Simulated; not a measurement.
Ba2CaMoO6 in space group Fm-3m (No. 225; Ba on 8c, Ca on 4a, Mo on 4b, O on 24e) at seven volumes, the unnamed program at the r²SCAN level (PAW), atoms relaxed at each in a fixed cubic cell. One row is withheld.

```json
[
 {"V (Å³/atom)": "13.439", "P (GPa)": "?", "gap on the k-mesh (eV)": "?"},
 {"V (Å³/atom)": "13.882", "P (GPa)": "8.86", "gap on the k-mesh (eV)": "2.60"},
 {"V (Å³/atom)": "14.325", "P (GPa)": "4.05", "gap on the k-mesh (eV)": "2.55"},
 {"V (Å³/atom)": "14.768", "P (GPa)": "0.01", "gap on the k-mesh (eV)": "2.50"},
 {"V (Å³/atom)": "15.211", "P (GPa)": "-3.38", "gap on the k-mesh (eV)": "2.46"},
 {"V (Å³/atom)": "15.654", "P (GPa)": "-6.22", "gap on the k-mesh (eV)": "2.42"},
 {"V (Å³/atom)": "16.097", "P (GPa)": "-8.59", "gap on the k-mesh (eV)": "2.38"}
]
```

Task: Fit the shown pressures and predict the withheld one.

Result: Third-order Birch–Murnaghan: P = (3/2)B₀(x^(7/2) − x^(5/2))[1 + (3/4)(B′ − 4)(x − 1)] with x = (V₀/V)^(2/3). Least squares on the six rows gives V₀ = 14.769 Å³/atom, B₀ = 123.0 GPa, B′ = 4.87. At V = 13.439, x = 1.0649 and P = 14.61 GPa. The run itself gave 14.58 GPa.

Task: Do the same for the gap.

Result: A parabola in y = ln(V/V₀) gives E_g = 2.50 + (-1.5)y + (1)y² eV; at y = -0.0944 that is 2.65 eV. The run gave 2.66 eV.

The workflow started from a Materials Project entry (that database holds measured and hypothetical structures alike); the Crystallography Open Database files this formula in space group No. 225, but the cells were not matched. Its standing as an ambient phase is unchecked. The r²SCAN relaxation kept the symmetry of its start; its stability against distortions is not shown here. No spin polarisation was allowed. No Hubbard U is applied. Scalar-relativistic: spin–orbit coupling is off unless named, which matters more the heavier the elements.

Potentials: the later of the program's two PAW sets.
